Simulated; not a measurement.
Crystals of one structure type (rock salt) and one family of elements, relaxed and computed with plane-wave PAW r²SCAN.

```tsv
crystal	V (Å³/atom)	K_Hill (GPa)
BP	10.06	161
BAs	12.19	133
GaP	16.76	?
BiB	18.16	86.0
GaAs	18.92	82.2
InAs	22.92	72.3
GaSb	23.62	63.4
```

Question: Fit a straight line to ln K against ln V and predict the withheld value.

Answer: Least squares on the 6 shown rows: ln K = -1.05 × ln V + (7.509), with a scatter of 3 %. For GaP this gives 94.5. The run itself gave 98.6, a little outside the scatter.

Constructed cells (a structure type filled with these elements, in neither database checked): BP, rock salt; BAs, rock salt; GaP, rock salt; BiB, rock salt; GaAs, rock salt. Typed or built starts, not in the databases checked: GaSb, rock salt. Not the usual ambient phase: BP, rock salt; BAs, rock salt; GaP, rock salt; GaAs, rock salt; InAs, rock salt; GaSb, rock salt. All cells were relaxed under the symmetry of their starts (and spin orders); stability against distortions was not tested throughout. Spin–orbit coupling is left out wherever it is not named.

Potentials: the later of the program's two PAW sets.
